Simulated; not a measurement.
Relaxed ZrSe2 (CdI2 type):

```yaml
crystal:
  lattice:
    - [3.78852, 0.00000, 0.00000]
    - [-1.89426, 3.28095, 0.00000]
    - [0.00000, 0.00000, 6.18210]
  atoms:
    - { symbol: Zr, position: [0.00000, 0.00000, 0.00000] }
    - { symbol: Se, position: [0.33333, 0.66667, 0.25371] }
    - { symbol: Se, position: [0.66667, 0.33333, 0.74629] }
```

Level of theory: r2SCAN+rVV10 (plane waves to 500 eV, PAW, scalar-relativistic). k mesh 8×8×5 (Γ-centred), Fermi-Dirac smearing 0.05 eV. ZrSe2 is run without spin polarisation. ZrSe2 was relaxed with its symmetry unable to fall.

One atom of the cell was then moved (with its periodic images), all else fixed, and the forces (eV/Å) came out as:

```
atom      Fx      Fy      Fz
----  ------  ------  ------
Zr1   -1.019  -3.235  -5.564
Se2    0.722   3.045   4.062
Se3    0.297   0.191   1.502
```

Question: Which atom was moved, and by which vector (Å)?

Answer: Zr1, by (0.31, 0.31, 0.31), 0.54 Å in all.

(For displaced atoms, the force is minus the slope of the energy, and its curvature is a force constant, which sets phonon frequencies.)
